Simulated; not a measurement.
Input:

LiTaO₃:
Space group P4mm (No. 99); a = 3.894 Å, b = 3.894 Å, c = 3.958 Å, α = 90.00°, β = 90.00°, γ = 90.00°

```csv
atom,site,symmetry,x,y,z
Ta,1b,4mm,0.5000,0.5000,0.4052
Li,1a,4mm,0.0000,0.0000,0.1590
O,1b,4mm,0.5000,0.5000,0.8667
O,2c,2mm.,0.0000,0.5000,0.3376
```

This is the LDA-relaxed structure.

Problem. All from LDA in a plane-wave PAW code, unless another level is named. Estimate the Born charges (a third of the trace).

Solution. Ta +7.40, Li +1.06, O -2.91 to -2.65 e.

Problem. Give the largest static χ(2) component.

Solution. 27 pm/V.

Problem. Next, the static dielectric constant ε0 (ions relaxed, cell fixed)?

Solution. 37.2 (xx = yy), 15.1 (zz).

Problem. What about the electronic dielectric constant ε∞ (DFPT)?

Solution. 4.56 (xx = yy), 4.43 (zz).

The start of the workflow was typed in or built on a structure type; neither database checked (COD, Materials Project) lists it. It is not the phase usual at ambient conditions (space group No. 161). Symmetry was held in the LDA relaxation. At this level the phase is dynamically unstable (imaginary phonons). No spin polarisation was allowed. Spin–orbit coupling is left out wherever it is not named.

Potentials: the earlier of the program's two PAW sets. The files were generated under PBE; for other functionals the program regenerates the frozen cores, and for LDA and PBEsol the local potential too.
